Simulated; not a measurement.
Relaxed-ion elastic tensor of SrRuO3 (cubic perovskite, Pm-3m) in GPa (Voigt order), DFT-PBE with PAW potentials; density 6.32 g/cm³, 12.44 Å³ per atom.

|  | 1 | 2 | 3 | 4 | 5 | 6 |
|---|---|---|---|---|---|---|
| 1 | 281 | 102 | 102 | 0.0 | 0.0 | 0.0 |
| 2 | 102 | 281 | 102 | 0.0 | 0.0 | 0.0 |
| 3 | 102 | 102 | 281 | 0.0 | 0.0 | 0.0 |
| 4 | 0.0 | 0.0 | 0.0 | 67.1 | 0.0 | 0.0 |
| 5 | 0.0 | 0.0 | 0.0 | 0.0 | 67.1 | 0.0 |
| 6 | 0.0 | 0.0 | 0.0 | 0.0 | 0.0 | 67.1 |

**Question.** Is the crystal mechanically stable?

**Answer.** Yes: the smallest eigenvalue of C is 67.1 GPa.

**Question.** Work out the Voigt, Reuss and Hill averages.

**Answer.** K_V = 162, K_R = 162, K_H = 162; G_V = 76.0, G_R = 74.5, G_H = 75.2 GPa.

**Question.** Give Young's modulus, Poisson's ratio, Pugh's ratio and the universal anisotropy index.

**Answer.** E = 9KG/(3K + G) = 195 GPa; ν = 0.30; K/G = 2.15 (ductile by the Pugh limit of 1.75); A_U = 5G_V/G_R + K_V/K_R − 6 = 0.10.

**Question.** Estimate the sound speeds and the Debye temperature.

**Answer.** v_l = √((K + 4G/3)/ρ) = 6440 m/s, v_t = √(G/ρ) = 3450 m/s, mean 3850 m/s; Θ = (h/k)(3n/4πV)^(1/3) v_m = 495 K.

**Question.** Give the Zener ratio and Young's modulus along [100], [110] and [111].

**Answer.** A = 2C44/(C11 − C12) = 0.75; 1/E = S11 − 2(S11 − S12 − S44/2)Γ with Γ = 0, 1/4, 1/3 gives 226, 187, 177 GPa.

**Question.** Solve the Christoffel equation for the three sound speeds along [100], [110], [111].

**Answer.** Eigenvalues of C_ijkl n_j n_l equal ρv². In km/s, slowest first: [100] 3.26, 3.26, 6.66; [110] 3.26, 3.76, 6.39; [111] 3.60, 3.60, 6.30.

The workflow started from a Materials Project entry (that database holds measured and hypothetical structures alike); the Crystallography Open Database copy checked does not list it. COD files the formula under space group No. 62, so this cell is another polymorph or a model. Whether it is the stable phase at ambient conditions was not checked. Symmetry was held in the PBE relaxation; whether a distortion lowers the energy is not shown. The final state is ferromagnetic, chosen from 4 collinear starts compared on coarse meshes (ties went to the first, and starts can fall back to one state), not a proven ground state. No Hubbard U is applied. As this level gives no gap, shear constants depend on the k-mesh and smearing (Fermi–Dirac, 0.1 eV here). On the denser mesh and wider smearing of the elastic run this cell carries a stress of 0.4 GPa.

Potentials: the later of the program's two PAW sets.
